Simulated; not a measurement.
C:
```xyz
4
Lattice="1.2279 0.7089 7.3054 -1.2279 0.7089 7.3054 0.0000 -1.4178 7.3054" Properties=species:S:1:pos:R:3 pbc="T T T"
C      0.0000     0.0000    20.1465
C      0.0000     0.0000     1.7696
C      0.0000     0.0000     5.5357
C      0.0000     0.0000    16.3803
```

Relaxed with DFT-r²SCAN with PAW potentials. Indices refer to the conventional cell of R-3m, a = 2.4557 Å, b = 2.4557 Å, c = 21.9161 Å, α = 90.00°, β = 90.00°, γ = 120.00°.

Simulate the powder diffraction pattern (neutron, λ = 1.5401 Å; lines above 1 %) up to 2θ = 90°.

Simulated powder pattern, neutron, λ = 1.5401 Å (kinematic, ideal powder, no thermal factors, coherent scattering alone; the 30 strongest lines at most, above 1 %, up to 2θ = 90°):

| 2θ (°) | d (Å) | I/Imax (%) | hkl |
|---|---|---|---|
| 24.34 | 3.653 | 100 | (0006) |
| 42.67 | 2.117 | 20 | (1 0 -1 1) |
| 43.29 | 2.088 | 5.8 | (0 1 -1 2) |
| 45.71 | 1.983 | 7.3 | (1 0 -1 4) |
| 47.46 | 1.913 | 18 | (0 1 -1 5) |
| 49.88 | 1.826 | 26 | (0 0 0 12) |
| 51.92 | 1.759 | 12 | (1 0 -1 7) |
| 54.57 | 1.680 | 2.6 | (0 1 -1 8) |
| 60.60 | 1.526 | 6.0 | (1 0 -1 10) |
| 63.61 | 1.461 | 1.1 | (0 0 0 15) |
| 63.96 | 1.454 | 12 | (0 1 -1 11) |
| 71.31 | 1.321 | 6.6 | (1 0 -1 13) |
| 77.68 | 1.228 | 43 | (1 1 -2 0) |
| 78.46 | 1.218 | 13 | (0 0 0 18) |
| 82.85 | 1.164 | 79 | (1 1 -2 6) |
| 83.93 | 1.152 | 4.9 | (1 0 -1 16) |
| 88.61 | 1.102 | 8.9 | (0 1 -1 17) |
| 89.23 | 1.096 | 1.6 | (1 1 -2 9) |

The first step of the workflow began from a Materials Project structure, measured or hypothetical; the Crystallography Open Database files this formula in space group No. 166, but the cells were not matched. It is not the phase usual at ambient conditions (space group No. 194, 227). The r²SCAN relaxation kept the symmetry of its start; its stability against distortions is not shown here. A crystal of weakly bound layers computed without a dispersion correction: the cell and the soft elastic constants depend strongly on that.

Potentials: the later of the program's two PAW sets.
